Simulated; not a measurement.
Input:

Input:
```yaml
crystal:
  lattice:
    - [2.289999202, -8.6010424455, 0.0]
    - [2.289999202, 8.6010424455, 0.0]
    - [0.0, 0.0, 7.5270222227]
  atoms:
    - { symbol: Sr, position: [0.1234984643, 0.8765015357, 0.75] }
    - { symbol: Sr, position: [0.8765015357, 0.1234984643, 0.25] }
    - { symbol: In, position: [0.3146935208, 0.6853064792, 0.9486481066] }
    - { symbol: In, position: [0.6853064792, 0.3146935208, 0.0513518934] }
    - { symbol: In, position: [0.6853064792, 0.3146935208, 0.4486481066] }
    - { symbol: In, position: [0.3146935208, 0.6853064792, 0.5513518934] }
    - { symbol: In, position: [0.5, 0.5, 0.0] }
    - { symbol: In, position: [0.5, 0.5, 0.5] }
    - { symbol: In, position: [0.0697442646, 0.9302557354, 0.25] }
    - { symbol: In, position: [0.9302557354, 0.0697442646, 0.75] }
    - { symbol: Pd, position: [0.7748054226, 0.2251945774, 0.75] }
    - { symbol: Pd, position: [0.2251945774, 0.7748054226, 0.25] }
kpoints:
  mp_grid: { grid: [9, 9, 6] }
  band_path:
    path:
      - [[0.0, 0.0, 0.0], [-0.5, 0.5, 0.0], [-0.2677218268, 0.7322781732, 0.0]]  # Γ-Y-C_0
      - [[0.2677218268, 0.2677218268, 0.0], [0.0, 0.0, 0.0], [0.0, 0.0, 0.5], [0.2677218268, 0.2677218268, 0.5]]  # Σ_0-Γ-Z-A_0
      - [[-0.2677218268, 0.7322781732, 0.5], [-0.5, 0.5, 0.5], [-0.5, 0.5, 0.0]]  # E_0-T-Y
      - [[0.0, 0.0, 0.0], [0.0, 0.5, 0.0], [0.0, 0.5, 0.5], [0.0, 0.0, 0.5], [-0.5, 0.5, 0.5]]  # Γ-S-R-Z-T
    npoints: 10
hamiltonian:
  xc: r2scan
  pseudopotentials: { kind: paw }
scf:
  n_extra_bands: 24
  convergence: { dr2_threshold: 0.0000000001 }
  occupations: { method: gaussian, width: 0.1 }
checkpoint: { write: metal.run }
output:
  forces: true
  stress: true
  eigenvalues: true
  cutoff_correction: 700 eV
  dos:
    e_range: [-15.0, 12.0]
    de: 0.05
    nscf_kmesh: { grid: [14, 14, 9] }
    projected: { site_lists: { cell: [In, Pd, Sr] } }
```

Output (shortened):

```
Pseudopotential: Sr, paw, valence charge 10
Pseudopotential: In, paw, valence charge 13
Pseudopotential: Pd, paw, valence charge 18
Functional definition: r2SCAN
Crystal: 12 atoms, lattice volume = 296.510 Å³
Basis set: ecut = 500 eV, 7509 PW (Γ), exchange–correlation on 288×288×240 points (64 copies of the dense FFT grid, shifted against one another)
Bands: 104, of which v1, the nominal top of the filled ones, is band 80 counted from 1 (79 counted from 0)
Symmetry: 8 space group operations
Space group: Cmcm (ITA 63), of the structure as read, at distance tolerance 6.7e-5 Å
k-points: 100 of 486
SCF iter   1: F=—  HF=-65982.761188 eV  |F-HF|=—  |Δ(HF+E_count)|=         —  Δρ=8.15e-3  dr2=1.49e-1  dr2_τ=5.65e-2  ethr=1.77e-3  ⟨swp⟩=7.7  Hψ=47549  notcnv=0  defer=695
preconditioner: auto → Kerker (q_TF=auto, 2.462 Å⁻¹)
SCF iter   2: F=—  HF=-65982.933700 eV  |F-HF|=—  |Δ(HF+E_count)|=   1.73e-1  Δρ=4.18e-3  dr2=4.14e-2  dr2_τ=1.93e-3  ethr=9.31e-5  ⟨swp⟩=2.3  Hψ=19512  notcnv=0  defer=1733
SCF iter   3: F=—  HF=-65982.931149 eV  |F-HF|=—  |Δ(HF+E_count)|=   2.55e-3  Δρ=1.78e-3  dr2=1.73e-2  dr2_τ=1.18e-3  ethr=2.59e-5  ⟨swp⟩=2.0  Hψ=16461  notcnv=0  defer=1733
SCF iter   4: F=—  HF=-65982.929202 eV  |F-HF|=—  |Δ(HF+E_count)|=   1.95e-3  Δρ=6.13e-4  dr2=2.97e-3  dr2_τ=8.89e-5  ethr=1.08e-5  ⟨swp⟩=2.0  Hψ=10489  notcnv=0  defer=1733
SCF iter   5: F=—  HF=-65982.929110 eV  |F-HF|=—  |Δ(HF+E_count)|=   9.24e-5  Δρ=3.08e-4  dr2=5.47e-4  dr2_τ=7.35e-6  ethr=1.86e-6  ⟨swp⟩=2.0  Hψ=10575  notcnv=0  defer=1733
SCF iter   6: F=—  HF=-65982.929060 eV  |F-HF|=—  |Δ(HF+E_count)|=   4.99e-5  Δρ=6.77e-5  dr2=3.01e-5  dr2_τ=8.42e-7  ethr=3.42e-7  ⟨swp⟩=2.0  Hψ=15669  notcnv=0  defer=1733
SCF iter   7: F=—  HF=-65982.929058 eV  |F-HF|=—  |Δ(HF+E_count)|=   1.65e-6  Δρ=1.85e-5  dr2=1.83e-6  dr2_τ=1.37e-7  ethr=1.88e-8  ⟨swp⟩=2.0  Hψ=15668  notcnv=0  defer=1733
SCF iter   8: F=—  HF=-65982.929179 eV  |F-HF|=—  |Δ(HF+E_count)|=   1.21e-4  Δρ=5.84e-6  dr2=1.73e-7  dr2_τ=1.74e-8  ethr=1.14e-9  ⟨swp⟩=2.0  Hψ=15810  notcnv=0  defer=1733
SCF iter  12: F=-65982.929179 eV  HF=-65982.929179 eV  |F-HF|=1.46e-11  |Δ(HF+E_count)|=  7.28e-11  Δρ=8.06e-8  dr2=2.95e-11  dr2_τ=1.10e-12  ethr=1.00e-12  ⟨swp⟩=12.6  Hψ=57408  notcnv=0
SCF 1 converged in 12 iterations: F = -65982.929179 eV  dr2 = 2.95e-11
NSCF: frozen V_eff on 114 k-points
NSCF: frozen V_eff on 285 k-points
SCF converged after 12 iterations
Free energy (F): -65982.929179 eV
Harris-Foulkes:  -65982.929179 eV  (|F-HF|=1.46e-11)
Internal energy: -65982.906931 eV  (E = F + TS)
E sigma→0 (E₀):  -65982.918055 eV
Entropy (-TS):   -0.022248 eV (-1.854 meV/atom)
Estimated correction to a cutoff of 700 eV: -0.017143 eV
Fermi energy:    11.195465 eV
--- Per-component energies (eV) ---
  E_band       = -923.475636
  E_kinetic    = 3465.827368
  E_local      = -16806.834314  (includes V_loc(G=0)·N_el)
  E_nonlocal   = 3769.184937
  E_hartree    = 6741.938696
  E_xc         = -2260.580526
  E_vxc        = -1684.704894  (∫ρ·V_xc dr)
  E_paw        = -46440.614541  (= ΣΔE_a)
  E_vpaw       = -3265.867369  (= ΣTr[D̂ρ^β])
  E_aug_tail   = 0.000278  (compensation charges beyond the density's cutoff)
  E_vtau       = 115.040499  (kinetic-family band-sum trace: ∫τ·v_τ [+ j·A + Jᵃ·Aᵃ] dr)
  E_ewald      = -14458.356949
  E_core_change = 6.528121  (= ΣΔE_core)
  E_smearing   = -0.022248  (= −TS)
  E_closure    =  0.000000  (closes the sum)
  Σ components = -65982.929179   (vs F -65982.929179, Δ=0.00e0)
  [band-id]    e_kinetic+e_local+e_nonlocal+2·e_hartree+e_vxc+e_vpaw+e_augmentation_tail+e_vtau = -923.476102   (vs E_band -923.475636, Δ=-4.66e-4)
--- Forces (eV/Å), atoms counted from 1 ---
  atom   1  Sr     0.00000000     0.00024169     0.00000000
  atom   2  Sr     0.00000000    -0.00024169     0.00000000
  atom   3  In     0.00000000    -0.00009767    -0.00047178
  atom   4  In     0.00000000     0.00009767     0.00047178
  atom   5  In     0.00000000     0.00009767    -0.00047178
  atom   6  In     0.00000000    -0.00009767     0.00047178
  atom   7  In     0.00000000     0.00000000     0.00000000
  atom   8  In     0.00000000     0.00000000     0.00000000
  atom   9  In     0.00000000    -0.00109229     0.00000000
  atom  10  In     0.00000000     0.00109229     0.00000000
  atom  11  Pd     0.00000000    -0.00027188     0.00000000
  atom  12  Pd     0.00000000     0.00027188     0.00000000
  max |Σ_I F_I| component: 1.30e-18 eV/Å
--- Stress (GPa, compression-positive) ---
       -0.001863       0.000000       0.000000
        0.000000       0.001014       0.000000
        0.000000       0.000000      -0.001320
  P = ⅓ Tr σ = -0.0007 GPa (-0.007 kbar)
--- Band table (eV; the first three rows and the last of 100) ---
  k-point 0: bands = ["-75.8794", "-75.8793", "-40.7964", "-40.7963", "-40.7796", "-40.7789", "-40.7748", "-40.7747", "-25.6848", "-25.6845", "-7.1945", "-7.1874", "-7.1408", "-7.1326", "-7.0721", "-7.0712", "-4.1650", "-4.0909", "-4.0711", "-4.0521", …
  k-point 1: bands = ["-75.8794", "-75.8793", "-40.7964", "-40.7963", "-40.7795", "-40.7790", "-40.7748", "-40.7747", "-25.6847", "-25.6846", "-7.1944", "-7.1883", "-7.1401", "-7.1330", "-7.0720", "-7.0712", "-4.1581", "-4.0865", "-4.0642", "-4.0458", …
  k-point 2: bands = ["-75.8794", "-75.8793", "-40.7964", "-40.7963", "-40.7794", "-40.7791", "-40.7748", "-40.7747", "-25.6847", "-25.6846", "-7.1939", "-7.1904", "-7.1385", "-7.1344", "-7.0718", "-7.0713", "-4.1380", "-4.0807", "-4.0460", "-4.0418", …
  k-point 99: bands = ["-75.8794", "-75.8794", "-40.7964", "-40.7964", "-40.7793", "-40.7793", "-40.7747", "-40.7747", "-25.6846", "-25.6846", "-7.1931", "-7.1931", "-7.1363", "-7.1363", "-7.0716", "-7.0716", "-4.1177", "-4.1177", "-4.0335", "-4.0335", …
```

Cost: about 20 core-minutes (a rough figure) on shared cores.

The first step of the workflow began from a Materials Project structure, measured or hypothetical; the Crystallography Open Database copy checked does not list it. Its standing as an ambient phase is unchecked. The r²SCAN relaxation kept the symmetry of its start; whether a distortion lowers the energy is not shown. The run is not spin-polarised. Scalar-relativistic: spin–orbit coupling is off unless named, which matters more the heavier the elements.

Potentials: the later of the program's two PAW sets.

The program is a plane-wave DFT code.
